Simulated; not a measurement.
CaS (rock salt)

```
CaS
1.0
    0.00000     2.84790     2.84790
    2.84790     0.00000     2.84790
    2.84790     2.84790     0.00000
Ca S
1 1
Direct
  0.00000   0.00000   0.00000
  0.50000   0.50000   0.50000
```

The slice is a {111} plane (indices of the conventional cell) through the point (0.500, 0.500, 0.500) (fractional), spanned by u = [100] and v = [-1 2 0] in vectors of this cell: u (4.03 Å) and v (6.98 Å, at 90° to u). It covers one period; positions are fractions (u, v).

All values below come from r2SCAN (plane waves to 500 eV, PAW, scalar-relativistic). k mesh 10×10×10. Near the nuclei the fields are pseudised (PAW); where an atom keeps semicore shells as valence, they peak there. CaS was relaxed with its symmetry unable to fall.

Question: Predict the map of the valence electron density on the slice.

Answer: 
| v \ u | 0.00 | 0.12 | 0.25 | 0.38 | 0.50 | 0.62 | 0.75 | 0.88 |
|---|---|---|---|---|---|---|---|---|
| 0.96 | -0.3 | 0.1 | -0.3 | -0.9 | -1.3 | -0.9 | -0.3 | 0.1 |
| 0.86 | -0.3 | -0.4 | -0.8 | -1.2 | -1.5 | -1.2 | -0.8 | -0.4 |
| 0.75 | -1.2 | -1.2 | -1.3 | -1.2 | -1.2 | -1.2 | -1.3 | -1.2 |
| 0.64 | -1.5 | -1.2 | -0.8 | -0.4 | -0.3 | -0.4 | -0.8 | -1.2 |
| 0.54 | -1.3 | -0.9 | -0.3 | 0.1 | -0.3 | 0.1 | -0.3 | -0.9 |
| 0.43 | -1.3 | -1.0 | -0.4 | 0.0 | 0.0 | 0.0 | -0.4 | -1.0 |
| 0.32 | -1.5 | -1.3 | -1.0 | -0.7 | -0.6 | -0.7 | -1.0 | -1.3 |
| 0.21 | -0.9 | -1.0 | -1.2 | -1.3 | -1.4 | -1.3 | -1.2 | -1.0 |
| 0.11 | 0.0 | -0.2 | -0.6 | -1.1 | -1.4 | -1.1 | -0.6 | -0.2 |
| 0.00 | -3.0 | 0.0 | -0.3 | -0.9 | -1.3 | -0.9 | -0.3 | 0.0 |

Values: log₁₀ of the valence density in e/Å³. The scale is logarithmic, as a density can span decades between atoms and voids; values under 0.001 e/Å³ are set to 0.001.
